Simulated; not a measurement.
KI (rock salt, Fm-3m) at seven volumes, DFT-PBE with PAW potentials, scaled uniformly. One row is withheld.

```json
[
 {"V (Å³/atom)": "42.145", "P (GPa)": "1.25", "gap on the k-mesh (eV)": "4.08"},
 {"V (Å³/atom)": "43.535", "P (GPa)": "0.76", "gap on the k-mesh (eV)": "4.00"},
 {"V (Å³/atom)": "44.924", "P (GPa)": "0.35", "gap on the k-mesh (eV)": "3.92"},
 {"V (Å³/atom)": "46.313", "P (GPa)": "0.00", "gap on the k-mesh (eV)": "3.86"},
 {"V (Å³/atom)": "47.703", "P (GPa)": "?", "gap on the k-mesh (eV)": "?"},
 {"V (Å³/atom)": "49.092", "P (GPa)": "-0.54", "gap on the k-mesh (eV)": "3.73"},
 {"V (Å³/atom)": "50.482", "P (GPa)": "-0.74", "gap on the k-mesh (eV)": "3.68"}
]
```

**Question.** Fit the shown pressures and predict the withheld one.

**Answer.** P = (3/2)B₀(x^(7/2) − x^(5/2))[1 + (3/4)(B′ − 4)(x − 1)] with x = (V₀/V)^(2/3). Least squares on the six rows gives V₀ = 46.317 Å³/atom, B₀ = 10.6 GPa, B′ = 4.75. At V = 47.703, x = 0.9805 and P = -0.29 GPa. The run itself gave -0.29 GPa.

**Question.** Do the same for the gap.

**Answer.** A parabola in y = ln(V/V₀) gives E_g = 3.86 + (-2.2)y + (2)y² eV; at y = 0.0295 that is 3.79 eV. The run gave 3.79 eV.

The PBE relaxation kept the symmetry of its start; phonons on a q-mesh show no instability. Spin–orbit coupling is left out wherever it is not named.

Potentials: the later of the program's two PAW sets.
